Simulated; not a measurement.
**Be3Ir: what symmetry allows forces and stress to be**

```
CELL_PARAMETERS angstrom
-1.55845 1.55845 3.51739
1.55845 -1.55845 3.51739
1.55845 1.55845 -3.51739
ATOMIC_POSITIONS crystal
Be 0.73053 0.23053 0.50000
Be 0.23053 0.73053 0.50000
Be 0.52937 0.52937 0.00000
Ir 0.00956 0.00956 0.00000
```

All numbers below come from DFT PBEsol, scalar-relativistic, plane waves, PAW.

Plane waves to 420 eV, a k mesh through Γ of 18×18×18 on the computed 4-atom cell and Gaussian smearing (0.10 eV); no spin polarisation.

This distorted cell has space group I4mm, with 8 operations.

Q: Without a calculation: in which directions can each atom feel a force?

A: A force must be left unchanged by every operation that keeps its atom in place, so it lies in the space that those operations leave fixed. Atoms that the group maps onto each other feel forces of one size.
```json
{"atom": "Be1", "site symmetry": "2mm.", "operations at the site": "4", "equivalent to atom": "1", "allowed force (Cartesian)": "along (0.00, 0.00, 1.00)"}
{"atom": "Be2", "site symmetry": "2mm.", "operations at the site": "4", "equivalent to atom": "1", "allowed force (Cartesian)": "along (0.00, 0.00, 1.00)"}
{"atom": "Be3", "site symmetry": "4mm", "operations at the site": "8", "equivalent to atom": "3", "allowed force (Cartesian)": "along (0.00, 0.00, 1.00)"}
{"atom": "Ir4", "site symmetry": "4mm", "operations at the site": "8", "equivalent to atom": "4", "allowed force (Cartesian)": "along (0.00, 0.00, 1.00)"}
```

That leaves 3 independent force components of 12, tied by 1 condition that the forces sum to zero, so 2 remain. A relaxation in this cell that keeps the symmetry moves the atoms in these directions alone.

Q: And the stress tensor?

A: It must be invariant under the point group, which leaves 2 independent components: yz, xz, xy vanish; xx = yy.

Q: Do the computed values obey this?

A: Yes. Forces (eV/Å):
```
Be1  0.000  0.000  2.282
Be2  0.000  0.000  2.282
Be3  0.000  0.000 -0.817
Ir4  0.000  0.000 -3.748
```

Stress (GPa, compression positive, xx yy zz yz xz xy): 35.13 35.13 30.59 0.00 0.00 0.00. The program imposes the same operations on density, forces and stress, so this confirms the analysis and is no independent test of the calculation.

Spin–orbit coupling is left out, which can shift energies with elements as heavy as these.

Time and hardware: the PBEsol single point behind this (4 atoms in its input) needed 24 s (wall time) on one thread (processor not recorded). The program was a development build.
